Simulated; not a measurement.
HfO2:
```yaml
crystal:
  lattice:
    - [0.00000, 2.52226, 2.52226]
    - [2.52226, 0.00000, 2.52226]
    - [2.52226, 2.52226, 0.00000]
  atoms:
    - { symbol: Hf, position: [0.00000, 0.00000, 0.00000] }
    - { symbol: O, position: [0.75000, 0.75000, 0.75000] }
    - { symbol: O, position: [0.25000, 0.25000, 0.25000] }
```

Relaxed with PBEsol. Special points in fractions of this cell's reciprocal vectors: Γ (0.000, 0.000, 0.000); X (0.500, 0.000, 0.500); U (0.625, 0.250, 0.625); K (0.375, 0.375, 0.750); L (0.500, 0.500, 0.500); W (0.500, 0.250, 0.750).

### Question
List the band energies nearest the valence-band maximum at these points for the unnamed program at the PBEsol level (PAW).

### Answer
In eV from the valence-band maximum; about four levels below and three above (degenerate sets whole), none deeper than 8.9 eV; points with the same levels are listed once.

```csv
k,below,above
Γ,-5.55 -5.55 -5.55 -0.63 -0.63 -0.63,3.81 3.81 5.71
X,-3.55 -3.55 -1.64 -1.64 0.00,3.69 5.50 6.72
U,-3.45 -2.36 -1.40 -0.35,4.25 5.42 7.00
L,-3.17 -2.80 -1.88 -1.88,4.56 4.56 7.09
W,-2.66 -2.66 -1.49 -0.21,4.77 5.13 7.16 7.16
```

Space group Fm-3m (fluorite). This is a known high-temperature phase of the composition, computed here at zero pressure and temperature. The cell was relaxed with PBEsol under the symmetry of its start; its stability against distortions is not shown here. No spin polarisation was allowed. Spin–orbit coupling is left out wherever it is not named.

Potentials: the earlier of the program's two PAW sets. The files were generated under PBE; for other functionals the program regenerates the frozen cores, and for LDA and PBEsol the local potential too.
